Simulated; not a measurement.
# CmP in the WC-type structure

Method: LDA, scalar-relativistic; collinear spin; PAW, 420 eV, 10×10×10 k-mesh, Gaussian smearing of 0.05 eV; PAW files: the program's generated set soft_2.

```xyz
2
Lattice="3.8400 0.0000 0.0000 -1.9200 3.3255 0.0000 0.0000 0.0000 3.5261" Properties=species:S:1:pos:R:3 pbc="T T T"
Cm    0.0000    0.0000    0.0000
P     1.9200    1.1085    1.7630
```

This is a trial structure: such lanthanide and actinide compounds mostly take the rock-salt structure.

Magnetic state: ferromagnetic, site spin moments Cm 6.57 μB.

The run above is the reference. The same cell was run again with other input settings; several of them aren't fit for production, so the rows show the settings' effect and aren't properties of the material.

| keys changed | outcome | ΔE (meV/atom) | P (GPa) | gap on the mesh (eV) | cell moment (μB) | largest force component (eV/Å) | SCF iterations | rough core-seconds | new warnings |
| --- | --- | --- | --- | --- | --- | --- | --- | --- | --- |
| none (reference) | converged | 0.0 | 0.0 | metal | 6.99 | 0.000 | – | – | – |
| hamiltonian.hubbard: {"sites": [{"species": "Cm", "l": "f", "u_eff": 6.0}], "double_counting": "fll"} | converged | – | 4.0 | metal | 7.03 | 0.000 | 9 | 40 | filled band counts differ across k points |
| hamiltonian.dispersion: "d4" | converged | – | -5.7 | metal | 6.99 | 0.000 | 10 | 30 | dispersion damping borrowed |

ΔE is the energy with the smearing extrapolated to zero. It is left out where the change alters the Hamiltonian or the spin treatment. The varied runs start from atomic densities (corrected by the program's trained start where that serves), with the default search for lower states unless a row changes it, while the reference went on from a saved state, so a magnet may end in another state whatever the setting.

What happens with these changes: scf.occupations.width: 0.05 → null; scf.occupations.method: "gaussian" → "tetrahedron"?

outcome converged, ΔE (meV/atom) 0.2, P (GPa) 0.0, gap on the mesh (eV) metal, cell moment (μB) 7.00, largest force component (eV/Å) 0.000, SCF iterations 15, rough core-seconds 60, new warnings band table not solved further; tetrahedron derivatives may miss energy slope.

The pair part of a dispersion correction pulls inward (a three-body part mostly pushes out), and in metals and ionic crystals with large ions it often overbinds.

1 further run (cut off, refused for memory, with changed atoms or starts, or in doubt) is left out.

Of the reference: Semilocal functionals without a Hubbard U often give a metal, as here, for f-electron compounds that are insulators. Spin–orbit coupling, which matters for such heavy elements, is left out. The run wasn't fully tested for a lower electronic state. Site moments are of spin, integrated over atomic spheres. Only parallel moments were tried, so the real magnetic order may be another.
